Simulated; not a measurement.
**Structure search: one Li₂Sb candidate**

The calculation used DFT PBE, scalar-relativistic, plane waves, PAW. Cutoff 420 eV, Gaussian smearing, Γ-centred meshes. Cell and atoms relax on a converged mesh. In metals the finer mesh still leaves noise of several meV/atom or more. The steps can't lower the symmetry of their start. No spin polarisation.

Recipe of this trial structure of Li₂Sb: close-packed metal layers stacked AB, repeated with a shift to C, with sites between them filled layer by layer (R-3m, No. 166) (elements of the layers in order: Li Li). Lengths were set from tabulated atomic sizes, so they are only a guess.

```cif
data_structure
_symmetry_space_group_name_H-M 'P 1'
_symmetry_Int_Tables_number 1
_cell_length_a 5.9993
_cell_length_b 5.9993
_cell_length_c 5.9993
_cell_angle_alpha 39.209
_cell_angle_beta 39.209
_cell_angle_gamma 39.209
_cell_volume 77.63
loop_
_atom_site_label
_atom_site_type_symbol
_atom_site_fract_x
_atom_site_fract_y
_atom_site_fract_z
_atom_site_occupancy
Li1 Li 0.73339 0.73339 0.73339 1
Li2 Li 0.26661 0.26661 0.26661 1
Sb1 Sb 0.50000 0.50000 0.50000 1
```

The zero of energy is the elements' standard structures at the same level; no fitted shifts are applied.

Question: What does it relax into?

Answer: The symmetry stays R-3m (No. 166). The volume per atom shrinks by 14.1 %, from 25.9 to 22.2 Å³. The shortest distance goes from 2.86 Å (Li–Sb) to 2.81 Å (Li–Sb). The ratio c/a of the conventional cell changes by a factor of 0.71. The energy falls by about 0.18 eV/atom (the start's value is from the coarse mesh). Conventional cell: a = 4.295 Å, c = 12.520 Å. Li has 4 Sb at 2.81–2.85 Å and 3 Li at 2.91 Å; around Sb lie 8 Li at 2.81–2.85 Å.

```
Li Sb
1.0
     2.14774    1.24000    4.17348
    -2.14774    1.24000    4.17348
     0.00000   -2.48000    4.17348
Li Sb
2 1
Direct
  0.72762 0.72762 0.72762
  0.27238 0.27238 0.27238
  0.50000 0.50000 0.50000
```

Question: How does it come out in energy, and is it a metal?

Answer: The energy over the elements is −0.39 eV/atom and the gap on the 12×12×12 mesh of the 3-atom cell is 0 eV (a metal).

Whether it is stable depends on the other phases of the system, which aren't compared here.

The last run used Gaussian smearing of 0.10 eV. Spin–orbit coupling, which can matter for Sb, is left out. Symmetry constrained the relaxation, so the result can be a saddle point. In all, the 3 runs took 2.7 min on 1 thread of Intel(R) Xeon(R) Platinum 8259CL CPU @ 2.50GHz (Skylake/Cascade Lake) (shared host).
